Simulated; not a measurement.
Consider the following.

V3Si:
```yaml
crystal:
  lattice:
    - [0.00000, 2.93052, 2.93052]
    - [2.93052, 0.00000, 2.93052]
    - [2.93052, 2.93052, 0.00000]
  atoms:
    - { symbol: Si, position: [0.00000, 0.00000, 0.00000] }
    - { symbol: V, position: [0.50000, 0.50000, 0.50000], spin: -0.1 }
    - { symbol: V, position: [0.25000, 0.25000, 0.25000], spin: 0.2 }
    - { symbol: V, position: [0.75000, 0.75000, 0.75000], spin: 0.2 }
```

This is the PBEsol-relaxed structure.

**Question.** All from PBEsol in a plane-wave PAW code, unless another level is named. Estimate the electronic character.

**Answer.** metallic (no gap).

**Question.** Predict the formation energy from the elements (no fitted shifts).

**Answer.** -0.34 eV/atom.

**Question.** Next, the density of states at the Fermi level?

**Answer.** 1.3 states/eV per atom (mean over ±0.08 eV).

Space group Fm-3m. The cell is a constructed one: a structure type filled with these elements; neither database checked (COD, Materials Project) lists it. COD files the formula under space group No. 223, so this cell is another polymorph or a model. Its standing as an ambient phase is unchecked. The PBEsol relaxation kept the symmetry of its start; its stability against distortions is not shown here. Magnetic state: ferromagnetic, the only order run, not a proven ground state. The references are the lowest solids computed at this level, not always the standard phases.

Potentials: the earlier of the program's two PAW sets. The files were generated under PBE; for other functionals the program regenerates the frozen cores, and for LDA and PBEsol the local potential too.
